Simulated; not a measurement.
MnCO₃ in space group R-3c (No. 167; Mn on 6b, C on 6a, O on 18e) at seven volumes, plane-wave PAW r²SCAN, shape and atoms relaxed at each. One row is withheld.

```
V (Å³/atom)  P (GPa)  gap on the k-mesh (eV)
-----------  -------  ----------------------
9.281          12.41                    2.88
9.587           7.60                    3.10
9.893           3.50                    3.29
10.199          0.00                    3.47
10.505             ?                       ?
10.811         -5.49                    3.74
11.117         -7.62                    3.83
```

**Question.** Fit the shown pressures and predict the withheld one.

**Answer.** P = (3/2)B₀(x^(7/2) − x^(5/2))[1 + (3/4)(B′ − 4)(x − 1)] with x = (V₀/V)^(2/3). Least squares on the six rows gives V₀ = 10.200 Å³/atom, B₀ = 107 GPa, B′ = 4.37. At V = 10.505, x = 0.9805 and P = -2.96 GPa. The run itself gave -2.96 GPa.

**Question.** Do the same for the gap.

**Answer.** A parabola in y = ln(V/V₀) gives E_g = 3.47 + (5.2)y + (-11)y² eV; at y = 0.0295 that is 3.61 eV. The run gave 3.63 eV.

The workflow started from an entry of the Crystallography Open Database (COD). Whether it is the stable phase at ambient conditions was not checked. Symmetry was held in the r²SCAN relaxation, as lowered by the spin order; its stability against distortions is not shown here. The final state is antiferromagnetic, chosen from 5 collinear starts compared on coarse meshes (ties went to the first, and starts can fall back to one state), not a proven ground state. Other orbital occupations within this spin state were not tried. No Hubbard U is applied.

Potentials: the later of the program's two PAW sets.
